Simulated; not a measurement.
## How fast do states decay in the gap?

Screening note. For a tunnel junction or a leaky gate film, the slowest evanescent state at the electrodes' Fermi level sets the resistance.

The yardstick is sapphire. The Fermi level is put at mid-gap. Of the planes computed for each crystal, the one with the slowest decay is listed. Wanted: the thickness for 8 decades of attenuation, and how many decades a 2.0 nm film gains over the reference.

Data:

Levels of theory: plane, in the cell as filed, gap, decay constant k, slowest state: r²SCAN, complex band structure, on cells taken as filed or relaxed beforehand.

The figures follow from the printed values by these rules: decades per nm = 2k × 10 Å/ln 10 = 8.686 k; thickness = 8/(decades per nm); extra decades of a 2.0 nm film = 2.0 × (row − reference).

| crystal | plane, in the cell as filed | gap on the mesh (eV) | k at mid-gap (1/Å) | planes computed | slowest state | decades per nm | thickness (nm) | decades beyond the reference |
|---|---|---|---|---|---|---|---|---|
| sapphire (α-Al2O3), reference | (001) | 6.77 | 0.391 | 3 | at Γ | 3.396 | 2.36 | 0.0 |
| BaTiO3 (R3m, slightly distorted cubic perovskite) | (100) on hexagonal axes, not the pseudocubic (100) | 2.75 | 0.358 | 1 | off Γ | 3.110 | 2.57 | −0.6 |
| TiO2 (anatase) | (110) | 2.52 | 0.278 | 3 | at Γ | 2.415 | 3.31 | −2.0 |
| TiN2H8F6 (P-3m1, hP17) | (111) | 5.38 | 0.563 | 1 | at Γ | 4.890 | 1.64 | 3.0 |
| ZnS (P3m1, hP28) | (001) | 2.73 | 0.174 | 1 | at Γ | 1.511 | 5.29 | −3.8 |

Not checked to be the ambient phase: BaTiO3 (R3m, slightly distorted cubic perovskite); TiN2H8F6 (P-3m1, hP17); ZnS (P3m1, hP28). Known as low-temperature phases: BaTiO3 (R3m, slightly distorted cubic perovskite). Cells under pressure at the level used (negative: too large): sapphire −7 GPa, TiN2H8F6 (P-3m1, hP17) −3 GPa. Spin–orbit coupling is left out unless named; it moves the gap of BaTiO3 (R3m, slightly distorted cubic perovskite) by under 0.05 eV.

Worked example:

Arithmetic for TiN2H8F6 (P-3m1, hP17):

- decades per nm: 8.686 × 0.563 = 4.890
- thickness: 8/4.890 = 1.64 nm
- decades beyond the reference: 2.0 × (4.890 − 3.396) = 3.0

For sapphire, step by step:

- decades per nm: 8.686 × 0.391 = 3.396
- thickness: 8/3.396 = 2.36 nm

Result:

By decades per nm (highest first): TiN2H8F6 (P-3m1, hP17) (4.890 ± 0.29), sapphire (3.396 ± 0.20), BaTiO3 (R3m, slightly distorted cubic perovskite) (3.110 ± 0.19), TiO2 (2.415 ± 0.14), ZnS (P3m1, hP28) (1.511 ± 0.091). The ± follows from allowances picked for this note (decay constant k 6 %), carried to first order and added in quadrature; ≈ joins neighbours closer than their two ± added in quadrature. At the edge of that rule, so that a last digit could turn the call: sapphire and BaTiO3 (R3m, slightly distorted cubic perovskite). On this figure 1 of 4 candidates do clearly better than the reference.

Caveats:

The gaps are the functional's own, as a rule smaller than measured ones, and k shrinks with them; planes not computed could decay more slowly; interface matching and symmetry filtering by the electrodes are not included. Where several phases of a formula are at hand, those over 0.1 eV/atom above the lowest were not drawn (by r²SCAN where it compared them, else by the largest value; a layered or molecular lowest phase counts only with a dispersion term); other phases could lie lower still. Crystals of Pb, Bi, Tl or Hg, those whose gap spin–orbit coupling moves by over 0.3 eV, and those of Te, I or Sb with no such test at hand were not drawn. Values belong to the structures named, which need not be the stable ones; other polymorphs differ. The rows are a sample and no shortlist: familiar crystals first, some related and some not, whatever their agreement with measurement; tables with many equal figures were not kept. Limits of the draw: gap over 1 eV, no layered crystals, primitive or conventional cells alone; no unfamiliar magnets, and cubic perovskites only if shown or known to be stable. As a rule kept out of such tables: 4f compounds, open-shell compounds run without a Hubbard term, cells found unstable in the tests at hand, cells close to a higher symmetry, and runs set to a pressure or over 12 % in volume from the crystal's fullest run.
